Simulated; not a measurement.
A: hypothetical YSi (rock salt), a = b = c = 5.8342 Å, α = β = γ = 90.00°
B: Eu (bcc, W type), a = b = c = 4.447 Å, α = β = γ = 90.00°
C: hypothetical PdGe (rock salt), a = b = c = 5.166 Å, α = β = γ = 90.00°

Scan: energy against volume (even scaling of the relaxed cell, symmetry kept). One method and one kind of scan serve all of them; meshes and ranges differ. All were relaxed with their symmetry unable to fall. PdGe is run without spin polarisation. PdGe was placed on the rocksalt prototype; in this space group it isn't among the measured cells at hand, so it is a hypothetical phase, unless it forms under other conditions; the measured ambient cells at hand have space group No. 62. Relaxed Eu ends ferromagnetic. The relaxed volume of Eu is well below the measured one. YSi is run without spin polarisation. YSi was placed on the rocksalt prototype; in this space group it isn't among the measured cells at hand, so it is a hypothetical phase, unless it forms under other conditions. The magnetic order is the one the run started from; other orders were not tried. (This holds for the magnetic or f-shell members.) The f-shell state is unchecked: a lower one may exist. (This holds for the magnetic or f-shell members.)

Problem. Put the candidates in order of bulk modulus (fitted), highest first, for r2SCAN (plane waves to 500 eV, PAW, scalar-relativistic).

Solution. C (120 GPa), A (68.1 GPa), B (14.3 GPa)

(A scan under strain: stresses follow from slopes of the energy per volume, elastic moduli from its curvatures.)
